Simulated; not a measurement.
**Na2FeO2: balancing the decomposition**

All numbers below come from DFT PBE, scalar-relativistic, plane waves, PAW. Settings: cutoff 420 eV, Γ-centred meshes spaced at most about 0.3 Å⁻¹, and about 0.25 Å⁻¹ or finer for metals (2π included), Gaussian smearing. Spin is collinear.

Energies over the elements count from the elements' standard structures at the same level (O₂ as a molecule), with no fitted energy shifts.

Temperature and zero-point effects are left out. No Hubbard U is applied to the 3d shell of Fe. Another magnetic order may lie lower.

A trial structure of Na2FeO2 (reached from: random cell; relaxed: space group P6/mmm (No. 191), a = 3.868 Å, c = 6.059 Å) has a formation energy of -0.759 eV/atom. At its composition the lowest mixture among the elements and 21 reference phases computed alike (known compounds that weren't computed, and may change it: Fe25O32, Fe7O9, Fe8O17, FeO3, Na4Fe2O5, Na9Fe2O7) consists of these:

```json
{"phase": "Fe (solid)", "source": "element", "ΔE_f (eV/atom)": "-0.002"}
{"phase": "Na3FeO3 (P2_1/c)", "source": "Materials Project", "ΔE_f (eV/atom)": "-1.439"}
```

The lowest database cell of Fe (-0.002) lies slightly below the reference, hence the non-zero entry.

Question: Write the balanced decomposition and find its energy per atom, per formula unit and per mole of formula units.

Answer: Balancing Na, Fe and O gives 3 Na2FeO2 → Fe + 2 Na3FeO3. The left side holds 15 atoms, and the products take 1/15 (Fe) and 14/15 (Na3FeO3) of them. The mixture therefore lies at 1/15 × (-0.002) + 14/15 × (-1.439) = -1.343 eV/atom. The reaction energy is -1.343 − (-0.759) = -0.584 eV/atom. Times 5 atoms that is -2.920 eV per Na2FeO2, and times 96.485 it is -282 kJ per mole of Na2FeO2. Decomposition is downhill, so the trial structure is unstable against this mixture.
